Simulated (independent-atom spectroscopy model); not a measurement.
# Ion backscattering of GdB₂Ru₂

Material: GdB₂Ru₂, density 8.762 g/cm³ (from a DFT-relaxed cell). Simulated ion backscattering from a thin film (Rutherford cross sections with L'Ecuyer screening, mean atomic weights, no energy loss or resonances); ideal resolution, and atoms about as light as the ion give no peak.

Conditions: 2 MeV ⁴He ions, scattering angle 150°.

```
energy (keV)  assignment  relative intensity  kinematic factor  cross section (b/sr)
         467           B                0.96            0.2334                0.0287
        1725          Ru                94.9            0.8625                  2.85
        1819          Gd               100.0            0.9094                  6.01
```
